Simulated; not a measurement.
A run. Input:

Input:
```yaml
crystal:
  lattice:
    - [-1.9252507628, 1.9252507628, 4.8665302755]
    - [1.9252507628, -1.9252507628, 4.8665302755]
    - [1.9252507628, 1.9252507628, -4.8665302755]
  atoms:
    - { symbol: Y, position: [0.0, 0.0, 0.0] }
    - { symbol: Co, position: [0.75, 0.25, 0.5] }
    - { symbol: Co, position: [0.25, 0.75, 0.5] }
    - { symbol: Si, position: [0.629462324, 0.629462324, 0.0] }
    - { symbol: Si, position: [0.370537676, 0.370537676, 0.0] }
kpoints:
  mp_grid: { grid: [15, 15, 15] }
hamiltonian:
  xc: r2scan
  pseudopotentials: { paw: { folder: ./paw }, kind: paw }
scf:
  occupations: { method: gaussian, width: 0.05 }
relax:
  f_tol: 0.01
  max_steps: 60
  cell: { stress_tol: 0.015 }
output: { eigenvalues: true }
```

Output (shortened):

```
basis.fft_grid_basis auto: the FFT boxes are laid along the combinations [[1, 0, 1], [0, 1, 1], [0, 0, 1]] of the cell's own vectors, 3.851, 3.851 and 5.576 Å …
Pseudopotential: Y, paw, valence charge 11
Pseudopotential: Co, paw, valence charge 17
Pseudopotential: Si, paw, valence charge 4
Functional definition: r2SCAN
Crystal: 5 atoms, lattice volume = 72.153 Å³
Basis set: ecut = 500 eV, 1805 PW (Γ), FFT grids on a1+a3, a2+a3, a3, exchange–correlation on 120×120×180 points (64 copies of the dense FFT grid, shifted against one another)
Bands: 32, of which v1, the nominal top of the filled ones, is band 27 counted from 1 (26 counted from 0)
Symmetry: 16 space group operations
Space group: I4/mmm (ITA 139), of the structure as read, at distance tolerance 4.2e-5 Å
k-points: 288 of 3375
iter 1 solved again at ethr=1.63e-3 eV; its pass at ethr=3.10e-3 eV (dr2=8.63e-1 eV) is discarded
SCF iter   1: F=—  HF=-15404.304351 eV  |F-HF|=—  |Δ(HF+E_count)|=         —  Δρ=4.00e-2  dr2=8.67e-1  dr2_τ=1.20e-1  ethr=1.63e-3  ⟨swp⟩=1.0  Hψ=50158  notcnv=0
preconditioner: auto → Kerker (q_TF=auto, 2.592 Å⁻¹)
SCF iter   2: F=—  HF=-15404.870986 eV  |F-HF|=—  |Δ(HF+E_count)|=   5.67e-1  Δρ=5.81e-2  dr2=2.51e0  dr2_τ=1.24e-2  ethr=1.63e-3  ⟨swp⟩=2.3  Hψ=14946  notcnv=0  defer=3
SCF iter   3: F=—  HF=-15405.424525 eV  |F-HF|=—  |Δ(HF+E_count)|=   5.54e-1  Δρ=1.04e-1  dr2=5.31e0  dr2_τ=5.66e-2  ethr=1.63e-3  ⟨swp⟩=3.1  Hψ=21122  notcnv=0  defer=258  recentre
SCF iter   4: F=—  HF=-15404.811855 eV  |F-HF|=—  |Δ(HF+E_count)|=   6.13e-1  Δρ=1.70e-2  dr2=1.76e-1  dr2_τ=2.81e-3  ethr=1.63e-3  ⟨swp⟩=3.1  Hψ=16996  notcnv=0  defer=319
SCF iter   5: F=—  HF=-15404.804992 eV  |F-HF|=—  |Δ(HF+E_count)|=   6.86e-3  Δρ=6.12e-3  dr2=1.52e-2  dr2_τ=5.53e-4  ethr=3.32e-4  ⟨swp⟩=2.5  Hψ=15033  notcnv=0  defer=326
SCF iter   6: F=—  HF=-15404.810175 eV  |F-HF|=—  |Δ(HF+E_count)|=   5.18e-3  Δρ=3.16e-3  dr2=4.94e-3  dr2_τ=1.22e-4  ethr=2.86e-5  ⟨swp⟩=2.0  Hψ=13931  notcnv=0  defer=326
SCF iter   7: F=—  HF=-15404.810345 eV  |F-HF|=—  |Δ(HF+E_count)|=   1.70e-4  Δρ=1.01e-3  dr2=6.74e-4  dr2_τ=5.40e-6  ethr=9.32e-6  ⟨swp⟩=2.0  Hψ=12317  notcnv=0  defer=326
SCF iter   8: F=—  HF=-15404.810411 eV  |F-HF|=—  |Δ(HF+E_count)|=   6.61e-5  Δρ=5.56e-4  dr2=1.78e-4  dr2_τ=1.31e-6  ethr=1.27e-6  ⟨swp⟩=1.4  Hψ=9723  notcnv=0  defer=326
SCF iter  11: F=-15404.810408 eV  HF=-15404.810408 eV  |F-HF|=7.60e-9  |Δ(HF+E_count)|=   8.32e-8  Δρ=5.24e-6  dr2=1.91e-8  dr2_τ=2.56e-10  ethr=1.65e-10  ⟨swp⟩=3.1  Hψ=33506  notcnv=0
SCF 1 converged in 11 iterations: F = -15404.810408 eV  dr2 = 1.91e-8
relax step   1: F+E_penalty+E_count = -15404.81040765 eV  Δ(F+E_penalty+E_count) = +0.000e0 eV  max|allowed force component| = 8.542e-3 eV/Å  Δτ_max = 0.0000 Å  P = -0.019 GPa  Ω = 72.153 Å³  (11 SCF iters, dr2 threshold 1.00e-7 eV, accepted)
Crystal: 5 atoms, lattice volume = 72.155 Å³
iter 1 solved again at ethr=2.81e-9 eV; its pass at ethr=3.10e-3 eV (dr2=1.49e-6 eV) is discarded
SCF iter   1: F=—  HF=-15404.810411 eV  |F-HF|=—  |Δ(HF+E_count)|=         —  Δρ=6.65e-5  dr2=2.15e-6  dr2_τ=7.72e-6  ethr=2.81e-9  ⟨swp⟩=3.0  Hψ=51536  notcnv=0
preconditioner: auto → Kerker (q_TF=auto, 2.592 Å⁻¹)
SCF iter   2: F=—  HF=-15404.810420 eV  |F-HF|=—  |Δ(HF+E_count)|=   8.44e-6  Δρ=5.22e-5  dr2=1.34e-6  dr2_τ=2.69e-8  ethr=2.81e-9  ⟨swp⟩=2.0  Hψ=16855  notcnv=0
SCF iter   3: F=—  HF=-15404.810420 eV  |F-HF|=—  |Δ(HF+E_count)|=   4.15e-8  Δρ=3.83e-5  dr2=8.75e-7  dr2_τ=7.94e-9  ethr=2.52e-9  ⟨swp⟩=2.0  Hψ=12329  notcnv=0
SCF iter   4: F=—  HF=-15404.810419 eV  |F-HF|=—  |Δ(HF+E_count)|=   6.36e-8  Δρ=1.12e-5  dr2=8.97e-8  dr2_τ=1.08e-9  ethr=1.65e-9  ⟨swp⟩=1.1  Hψ=9244  notcnv=0
SCF iter   5: F=-15404.810419 eV  HF=-15404.810419 eV  |F-HF|=1.49e-10  |Δ(HF+E_count)|=   2.28e-9  Δρ=2.06e-6  dr2=3.28e-9  dr2_τ=1.41e-10  ethr=1.55e-11  ⟨swp⟩=3.6  Hψ=37303  notcnv=0
SCF 2 converged in 5 iterations: F = -15404.810419 eV  dr2 = 3.28e-9
relax step   2: F+E_penalty+E_count = -15404.81041946 eV  Δ(F+E_penalty+E_count) = -1.181e-5 eV  max|allowed force component| = 7.052e-3 eV/Å  Δτ_max = 0.0001 Å  P = -0.016 GPa  Ω = 72.155 Å³  energy of the carried Pulay correction = -1.548e-6 eV  (5 SCF …
Crystal: 5 atoms, lattice volume = 72.152 Å³
iter 1 solved again at ethr=1.75e-9 eV; its pass at ethr=3.10e-3 eV (dr2=9.28e-7 eV) is discarded
SCF iter   1: F=—  HF=-15404.810423 eV  |F-HF|=—  |Δ(HF+E_count)|=         —  Δρ=2.60e-5  dr2=9.25e-7  dr2_τ=2.66e-7  ethr=1.75e-9  ⟨swp⟩=2.0  Hψ=44276  notcnv=0
preconditioner: auto → Kerker (q_TF=auto, 2.592 Å⁻¹)
SCF iter   2: F=—  HF=-15404.810424 eV  |F-HF|=—  |Δ(HF+E_count)|=   2.75e-7  Δρ=2.89e-5  dr2=3.83e-7  dr2_τ=5.97e-9  ethr=1.75e-9  ⟨swp⟩=2.0  Hψ=13091  notcnv=0
SCF iter   3: F=—  HF=-15404.810424 eV  |F-HF|=—  |Δ(HF+E_count)|=   2.59e-8  Δρ=2.06e-5  dr2=4.40e-7  dr2_τ=1.90e-9  ethr=7.22e-10  ⟨swp⟩=2.0  Hψ=12487  notcnv=0
SCF iter   4: F=—  HF=-15404.810424 eV  |F-HF|=—  |Δ(HF+E_count)|=   4.85e-8  Δρ=4.83e-6  dr2=1.13e-8  dr2_τ=1.82e-10  ethr=7.22e-10  ⟨swp⟩=2.1  Hψ=10968  notcnv=0
SCF iter   5: F=—  HF=-15404.810424 eV  |F-HF|=—  |Δ(HF+E_count)|=  2.67e-10  Δρ=2.52e-6  dr2=3.24e-9  dr2_τ=6.16e-11  ethr=2.14e-11  ⟨swp⟩=2.0  Hψ=13119  notcnv=0
SCF iter   6: F=-15404.810424 eV  HF=-15404.810424 eV  |F-HF|=1.75e-10  |Δ(HF+E_count)|=  1.20e-10  Δρ=6.44e-7  dr2=2.17e-10  dr2_τ=2.29e-12  ethr=1.80e-12  ⟨swp⟩=4.1  Hψ=33332  notcnv=0
SCF 3 converged in 6 iterations: F = -15404.810424 eV  dr2 = 2.17e-10
relax step   3: F+E_penalty+E_count = -15404.81042361 eV  Δ(F+E_penalty+E_count) = -4.156e-6 eV  max|allowed force component| = 1.026e-3 eV/Å  Δτ_max = 0.0003 Å  P = -0.001 GPa  Ω = 72.152 Å³  energy of the carried Pulay correction = -3.329e-7 eV  (6 SCF …
Crystal: 5 atoms, lattice volume = 72.152 Å³
iter 1 solved again at ethr=6.84e-7 eV; its pass at ethr=3.10e-3 eV (dr2=3.63e-4 eV) is discarded
SCF iter   1: F=—  HF=-15404.810426 eV  |F-HF|=—  |Δ(HF+E_count)|=         —  Δρ=1.19e-6  dr2=3.45e-10  dr2_τ=5.52e-10  ethr=6.84e-7  ⟨swp⟩=3.0  Hψ=61393  notcnv=0
preconditioner: auto → Kerker (q_TF=auto, 2.592 Å⁻¹)
SCF iter   2: F=—  HF=-15404.810426 eV  |F-HF|=—  |Δ(HF+E_count)|=   1.38e-7  Δρ=9.64e-7  dr2=5.17e-10  dr2_τ=6.29e-11  ethr=1.00e-12  ⟨swp⟩=4.0  Hψ=30567  notcnv=0
SCF iter   3: F=—  HF=-15404.810426 eV  |F-HF|=—  |Δ(HF+E_count)|=  5.64e-11  Δρ=7.59e-7  dr2=2.30e-10  dr2_τ=2.22e-11  ethr=1.00e-12  ⟨swp⟩=2.0  Hψ=12011  notcnv=0
SCF iter   4: F=—  HF=-15404.810426 eV  |F-HF|=—  |Δ(HF+E_count)|=  1.46e-11  Δρ=3.39e-7  dr2=4.80e-11  dr2_τ=7.81e-12  ethr=1.00e-12  ⟨swp⟩=1.0  Hψ=9222  notcnv=0
SCF iter   5: F=—  HF=-15404.810426 eV  |F-HF|=—  |Δ(HF+E_count)|=  2.91e-11  Δρ=1.09e-7  dr2=7.80e-12  dr2_τ=4.39e-13  ethr=1.00e-12  ⟨swp⟩=1.0  Hψ=9216  notcnv=0
SCF iter   6: F=-15404.810426 eV  HF=-15404.810426 eV  |F-HF|=1.09e-11  |Δ(HF+E_count)|=  1.64e-11  Δρ=3.21e-8  dr2=6.12e-13  dr2_τ=1.44e-14  ethr=1.00e-12  ⟨swp⟩=5.2  Hψ=39604  notcnv=0
SCF 4 converged in 6 iterations: F = -15404.810426 eV  dr2 = 6.12e-13
relax step   4: F+E_penalty+E_count = -15404.81042574 eV  Δ(F+E_penalty+E_count) = -2.129e-6 eV  max|allowed force component| = 1.030e-3 eV/Å  Δτ_max = 0.0000 Å  P = -0.001 GPa  Ω = 72.152 Å³  stress off target by 1.26e-3 GPa  SCF on the basis re-selected at …
basis re-selected at this cell: Δ(F+E_penalty+E_count) = -2.129e-6 eV, ΔP =  0.000 GPa vs the last step
the relaxation is at rest under the 16 symmetry operations that the run kept from its start: a minimum is not shown …
SCF converged after 6 iterations
Stability not checked: this state was not tested for a lower state beside it, because too few of the mixer's solves of this state at the end of the SCF gave a …
Free energy (F): -15404.810426 eV
Harris-Foulkes:  -15404.810426 eV  (|F-HF|=1.09e-11)
Internal energy: -15404.808099 eV  (E = F + TS)
E sigma→0 (E₀):  -15404.809262 eV
Entropy (-TS):   -0.002327 eV (-0.465 meV/atom)
Fermi energy:    14.036030 eV
--- Per-component energies (eV) ---
  E_band       = -700.022295
  E_kinetic    = 996.278375
  E_local      = -8250.001149  (includes V_loc(G=0)·N_el)
  E_nonlocal   = 947.793161
  E_hartree    = 3691.095106
  E_xc         = -458.527723
  E_vxc        = -598.477438  (∫ρ·V_xc dr)
  E_paw        = -7043.033641  (= ΣΔE_a)
  E_vpaw       = -1214.129614  (= ΣTr[D̂ρ^β])
  E_aug_tail   = -0.000115  (compensation charges beyond the density's cutoff)
  E_vtau       = 36.324196  (kinetic-family band-sum trace: ∫τ·v_τ [+ j·A + Jᵃ·Aᵃ] dr)
  E_ewald      = -5287.514884
  E_core_change = -0.897229  (= ΣΔE_core)
  E_smearing   = -0.002327  (= −TS)
  E_closure    =  0.000000  (closes the sum)
  Σ components = -15404.810426   (vs F -15404.810426, Δ=0.00e0)
  [band-id]    e_kinetic+e_local+e_nonlocal+2·e_hartree+e_vxc+e_vpaw+e_augmentation_tail+e_vtau = -700.022371   (vs E_band -700.022295, Δ=-7.67e-5)
--- Forces (eV/Å), atoms counted from 1 ---
  atom   1  Y      0.00000000     0.00000000     0.00000000
  atom   2  Co     0.00000000     0.00000000     0.00000000
  atom   3  Co     0.00000000     0.00000000     0.00000000
  atom   4  Si     0.00000000     0.00000000     0.00102961
  atom   5  Si     0.00000000     0.00000000    -0.00102961
  max |Σ_I F_I| component: 3.47e-18 eV/Å
--- Stress (GPa, compression-positive) ---
       -0.000377       0.000000       0.000000
        0.000000      -0.000377       0.000000
        0.000000       0.000000      -0.001257
  P = ⅓ Tr σ = -0.0007 GPa (-0.007 kbar)
--- Band table (eV; the first three rows and the last of 288) ---
  k-point 0: bands = ["-84.3554", "-84.3432", "-46.3442", "-46.3442", "-46.2775", "-46.2775", "-46.1137", "-46.0989", "-29.5859", "-8.9794", "-8.9403", "-8.9403", "2.3105", "6.8613", "7.8781", "10.5189", "10.5189", "10.9824", "11.0254", "11.7769", "11.7769", …
  k-point 1: bands = ["-84.3551", "-84.3435", "-46.3445", "-46.3410", "-46.2808", "-46.2772", "-46.1134", "-46.0992", "-29.5849", "-8.9772", "-8.9506", "-8.9477", "2.4078", "6.8422", "7.9631", "10.3787", "10.5304", "11.0119", "11.0406", "11.5254", "11.8712", …
  k-point 2: bands = ["-84.3543", "-84.3442", "-46.3456", "-46.3321", "-46.2900", "-46.2764", "-46.1124", "-46.1001", "-29.5822", "-8.9782", "-8.9712", "-8.9685", "2.6874", "6.7979", "8.1886", "10.0560", "10.5665", "10.9072", "11.0188", "11.1510", "12.0542", …
  k-point 287: bands = ["-84.3552", "-84.3433", "-46.3435", "-46.3434", "-46.2783", "-46.2782", "-46.1136", "-46.0990", "-29.5848", "-9.0030", "-8.9499", "-8.9390", "3.8604", "3.9696", "9.0569", "10.4373", "10.4690", "11.0410", "11.1954", "11.3256", …
--- Relaxed structure (3 steps of the walk, 3 accepted, 1 SCFs on fresh bases) ---
  F+E_penalty+E_count = -15404.81042574 eV   max|allowed force component| = 1.030e-3 eV/Å   (the final SCF, on the basis selected at the relaxed cell)
  cell:  # Å, volume = 72.1522 Å³
    - [-1.9247930585609636, 1.9247930585609636, 4.868794164076464]
    - [1.9247930585609636, -1.9247930585609636, 4.868794164076464]
    - [1.9247930585609636, 1.9247930585609636, -4.868794164076464]
  atoms:
    - { symbol: Y, position: [0.0, 0.0, 0.0] }
    - { symbol: Co, position: [0.7499999999999999, 0.25, 0.5] }
    - { symbol: Co, position: [0.25, 0.7499999999999999, 0.5] }
    - { symbol: Si, position: [0.6295088145526833, 0.6295088145526833, 0.0] }
    - { symbol: Si, position: [0.37049118544731674, 0.37049118544731674, 0.0] }
```

Cost: very roughly 6 core-minutes on shared cores.

The workflow started from a Materials Project entry (that database holds measured and hypothetical structures alike); the Crystallography Open Database copy checked does not list it. Whether it is the stable phase at ambient conditions was not checked. The cell was relaxed with r²SCAN under the symmetry of its start; its stability against distortions is not shown here. The run is not spin-polarised. Spin–orbit coupling is left out wherever it is not named.

Potentials: the earlier of the program's two PAW sets. The files were generated under PBE; for other functionals the program regenerates the frozen cores, and for LDA and PBEsol the local potential too.

The program is a plane-wave DFT code.
